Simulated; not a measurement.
Here is the system:

RuS$_{2}$:
```cif
data_Ru4S8
_chemical_formula_sum 'Ru4 S8'
_space_group_name_H-M_alt 'P 1'
_space_group_IT_number 1
_cell_length_a 5.58036
_cell_length_b 5.58036
_cell_length_c 5.58036
_cell_angle_alpha 90.000
_cell_angle_beta 90.000
_cell_angle_gamma 90.000
loop_
_space_group_symop_operation_xyz
  'x, y, z'
loop_
_atom_site_label
_atom_site_type_symbol
_atom_site_fract_x
_atom_site_fract_y
_atom_site_fract_z
_atom_site_occupancy
Ru1 Ru 0.00000 0.00000 0.00000 1
Ru2 Ru 0.50000 0.00000 0.50000 1
Ru3 Ru 0.50000 0.50000 0.00000 1
Ru4 Ru 0.00000 0.50000 0.50000 1
S1 S 0.38630 0.38630 0.38630 1
S2 S 0.11370 0.61370 0.88630 1
S3 S 0.88630 0.11370 0.61370 1
S4 S 0.61370 0.88630 0.11370 1
S5 S 0.61370 0.61370 0.61370 1
S6 S 0.88630 0.38630 0.11370 1
S7 S 0.11370 0.88630 0.38630 1
S8 S 0.38630 0.11370 0.88630 1
```

This is the PBEsol-relaxed structure.

Question: All from the unnamed program at the PBEsol level (PAW), unless another level is named. Give the Born charges (a third of the trace).

Answer: Ru -4.50, S +2.25 e.

Question: What about the electronic dielectric constant ε∞ (DFPT)?

Answer: 16.6.

Space group Pa-3. The cell was relaxed with PBEsol under the symmetry of its start. The run is not spin-polarised. Scalar-relativistic: spin–orbit coupling is off unless named, which matters more the heavier the elements.

Potentials: the later of the program's two PAW sets.
